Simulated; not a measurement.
CsBr (CsCl type, space group No. 221) at seven volumes, the unnamed program at the r²SCAN level (PAW), scaled uniformly. One row is withheld.

```json
[
 {"V (Å³/atom)": "36.777", "P (GPa)": "?", "gap on the k-mesh (eV)": "?"},
 {"V (Å³/atom)": "37.990", "P (GPa)": "1.12", "gap on the k-mesh (eV)": "5.36"},
 {"V (Å³/atom)": "39.202", "P (GPa)": "0.51", "gap on the k-mesh (eV)": "5.32"},
 {"V (Å³/atom)": "40.415", "P (GPa)": "0.00", "gap on the k-mesh (eV)": "5.19"},
 {"V (Å³/atom)": "41.627", "P (GPa)": "-0.42", "gap on the k-mesh (eV)": "5.08"},
 {"V (Å³/atom)": "42.840", "P (GPa)": "-0.77", "gap on the k-mesh (eV)": "4.96"},
 {"V (Å³/atom)": "44.052", "P (GPa)": "-1.06", "gap on the k-mesh (eV)": "4.85"}
]
```

Problem. Fit the shown pressures and predict the withheld one.

Solution. P = (3/2)B₀(x^(7/2) − x^(5/2))[1 + (3/4)(B′ − 4)(x − 1)] with x = (V₀/V)^(2/3). Least squares on the six rows gives V₀ = 40.418 Å³/atom, B₀ = 15.4 GPa, B′ = 5.20. At V = 36.777, x = 1.0650 and P = 1.86 GPa. The run itself gave 1.86 GPa.

Problem. Do the same for the gap.

Solution. A parabola in y = ln(V/V₀) gives E_g = 5.20 + (-3.4)y + (-8)y² eV; at y = -0.0944 that is 5.44 eV. The run gave 5.31 eV, so one smooth curve does not hold; the edges may move to other bands or points.

Space group Pm-3m (CsCl type). The r²SCAN relaxation kept the symmetry of its start. Spin–orbit coupling is left out wherever it is not named.

Potentials: the later of the program's two PAW sets.
